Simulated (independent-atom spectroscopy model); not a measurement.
Simulated microprobe data: single-scattering Monte Carlo (8000 tracks, Dirac elastic cross sections, Joy-Luo stopping), k-ratios against notional pure-element standards, absorption on the way out, no fluorescence or Coster-Kronig feeding. H to Be give no line.

Q: At 15 keV and take-off angle 52.5° a compound of density 4.196 g/cm³ gives the k-ratios K Kα 0.147, Tb Lα 0.516, S Kα 0.219. It holds only these elements. What is its simplest formula?

A: The composition follows by iterating the matrix correction: KTbS₂, with mass fractions K 14.9 %, Tb 60.6 %, S 24.5 %. The matrix corrections, mass fraction over k-ratio, are K 1.01, Tb 1.17, S 1.12; the escaping fractions of the generated X-rays are K 0.84, Tb 0.97, S 0.72.

Run: 0.73 s of CPU time on 1 thread of Intel(R) Xeon(R) Processor @ 2.60GHz (shared host), peak memory 0.87 GiB. The time includes the standards where they had not yet been cached.
